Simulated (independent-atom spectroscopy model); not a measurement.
# X-ray reflectivity of TiSi₂ / Si

Simulated: specular X-ray reflectivity by Parratt recursion with Névot-Croce roughness and Henke factors; no beam divergence or background; θ is the grazing angle of incidence, not 2θ. Photon energy 6930.3 eV; layers from the top.

```csv
layer,density (g/cm³),thickness (nm),roughness of its top (nm)
TiSi₂,3.42,3.36,0.95
Si,2.33,substrate,0.92
```

(θ (°), log₁₀ R): (0.100, -0.02), (0.150, -0.03), (0.200, -0.05), (0.250, -0.12), (0.300, -0.87), (0.350, -1.25), (0.400, -1.52), (0.450, -1.74), (0.500, -1.93), (0.550, -2.11), (0.600, -2.28), (0.650, -2.44), (0.700, -2.60), (0.750, -2.75), (0.800, -2.91), (0.850, -3.07), (0.900, -3.23), (0.950, -3.40), (1.000, -3.57), (1.050, -3.75), (1.100, -3.93), (1.150, -4.12), (1.200, -4.31), (1.250, -4.52), (1.300, -4.72), (1.350, -4.93), (1.400, -5.14), (1.450, -5.35), (1.500, -5.55), (1.550, -5.72), (1.600, -5.88), (1.650, -6.00), (1.700, -6.11), (1.750, -6.20), (1.800, -6.29), (1.850, -6.38), (1.900, -6.47), (1.950, -6.57), (2.000, -6.67), (2.050, -6.79)

The reflectivity stays below one half from 0.3° on. Away from its ends the grid shows no minima deeper than 0.02 in log₁₀ R, and log₁₀ R is -6.8 at 2.05°.
